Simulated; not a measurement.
Relaxing a structure of Cr

The start is a generated trial cell of Cr in the AFLOW prototype A_hP4_194_f (as in C). Cell shape, volume and atoms are optimised at zero target pressure with r2SCAN (plane waves to 500 eV, PAW, scalar-relativistic). The first steps use a coarse 12×12×6 k-mesh.

Starting cell:
```
Cr
1.0
    3.21000     0.00000     0.00000
   -1.60500     2.77994     0.00000
    0.00000     0.00000     5.35385
Cr
4
Direct
  0.33333   0.66667   0.05995
  0.66667   0.33333   0.55995
  0.66667   0.33333   0.94005
  0.33333   0.66667   0.44005
```
Spin-polarised start, with parallel moments on Cr.

* **Shortest distances (start → end)**: The closest pairs of elements (up to four, under 3.6 Å), start → end: Cr–Cr 1.96 → 1.93 Å
* **Band gap at the end**: zero (metallic)
* **Moments at the end**: zero (the starting moments vanished)
* **Optimiser moves**: 26

The end point of the relaxation:

Space group P6₃/mmc (No. 194); a = 2.6449 Å, b = 2.6449 Å, c = 7.9045 Å, α = 90.00°, β = 90.00°, γ = 120.00°

| atom | site | symmetry | x | y | z |
|---|---|---|---|---|---|
| Cr | 4f | 3m. | 0.3333 | 0.6667 | 0.1280 |

Final values are on a 20×20×6 k-mesh of the relaxed cell. The start holds a very short contact (Cr–Cr 1.96 Å), and the end keeps an even shorter one (1.93 Å). The forces at such close contacts were not checked, so the end geometry is uncertain. No spin polarisation in the result: the starting moments vanished. A magnetic state may lie lower.

The run could not lose the symmetry of its start, so the end can be a saddle point.

The relaxed structure here is a generated cell of Cr: the first start was made by placing the elements on the sites of a structure type, and the end was not matched to a known phase here, so it may be hypothetical. Known forms of Cr include space group No. 229.
